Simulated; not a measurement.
Q: Monolayer BP2 (buckled pentagonal (penta-graphene)-type, P-42_1m in the vacuum cell, 6 atoms) is relaxed with DFT-PBE with PAW potentials. What in-plane lattice and thickness result?

A: a = 4.567 Å; 1.99 Å between the outermost nuclei.

Electronic character: metallic. Work function: 5.14 eV. Highest zone-centre frequency: 663 cm^-1. Dynamical stability at Γ: no clearly imaginary mode.

The layer was typed in or built on a layer type; whether it exists free-standing was not checked. The PBE relaxation kept the symmetry of its start. As this level gives no gap, phonon frequencies hold no LO–TO term and depend on the k-mesh and smearing (Fermi–Dirac, 0.1 eV here).

Potentials: the later of the program's two PAW sets.
